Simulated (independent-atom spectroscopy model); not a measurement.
Model calculation of the refractive index n = 1 − δ + i β from Henke atomic scattering factors, independent atoms; the tables cover 30 eV to 30 keV.

The intended calculation: Pr₃Tl₅, density 10.329 g/cm³, photon energy 4510.8 eV.

Q: This was typed. What does the program do?

```yaml
formula: Pr5Tl3
density: 10.329   # g/cm3
photon_energy: 4510.8   # eV
```

A: It runs and returns δ = 7.869e-05, β = 1.435e-05. The atom counts were typed in reverse order, Pr₅Tl₃ for Pr₃Tl₅. The sound input gives δ = 7.827e-05 and β = 1.739e-05.
